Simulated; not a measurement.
Input and command of a calculation (plane waves; scalar-relativistic PAW potentials unless the input names others):

```yaml
crystal:
  lattice:
    - [6.580997805, 0.0, 0.0]
    - [-3.2904989025, 5.6993112814, 0.0]
    - [0.0, 0.0, 6.118938]
  atoms:
    - { symbol: In, position: [0.330193, 0.1650965, 0.75] }
    - { symbol: In, position: [0.8349035, 0.1650965, 0.75] }
    - { symbol: In, position: [0.8349035, 0.669807, 0.75] }
    - { symbol: In, position: [0.669807, 0.8349035, 0.25] }
    - { symbol: In, position: [0.1650965, 0.8349035, 0.25] }
    - { symbol: In, position: [0.1650965, 0.330193, 0.25] }
    - { symbol: Cl, position: [0.6666666667, 0.3333333333, 0.2647084347] }
    - { symbol: Cl, position: [0.3333333333, 0.6666666667, 0.75] }
basis:
  ecutwfc: 420
kpoints:
  mp_grid: { grid: [6, 6, 6] }
hamiltonian:
  xc: pbe
  dispersion: d3bj
scf:
  occupations: { method: gaussian, width: 0.1 }
  mixing_beta: 0.3
  max_iter: 100
output:
  forces: true
  eigenvalues: true
  stress: true
```

```bash
dft run input.yaml --threads 1 --pin off --max-ram 2560MiB --backend cpu --events-out ev --progress --plain --runs-dir out
```

Question: What will the program do with this input?

Answer: The program refuses it, because of a keyword of another program (scf.mixing_beta: not typed → 0.3). Without that key it is accepted.

Abridged log:
```
Error: YAML parse error: error: line 24 column 3: unknown field `mixing_beta`, expected one of max_iter, algorithm, n_extra_bands, self_checks, convergence, lower_state_search, omitted_lower_state_checks, lower_solution_reach, mixing, occupations, eigensolver, initial_density, exx
  --> <input>:24:3
   |
22 | scf:
23 |   occupations: { method: gaussian, width: 0.1 }
24 |   mixing_beta: 0.3
   |   ^ unknown field `mixing_beta`, expected one of max_iter, algorithm, n_extra_bands, self_checks, convergence, lower_state_search, omitted_lower_state_checks, lower_solution_reach, mixing, occupations, eigensolver, initial_density, exx
25 |   max_iter: 100
26 | output:
   |
```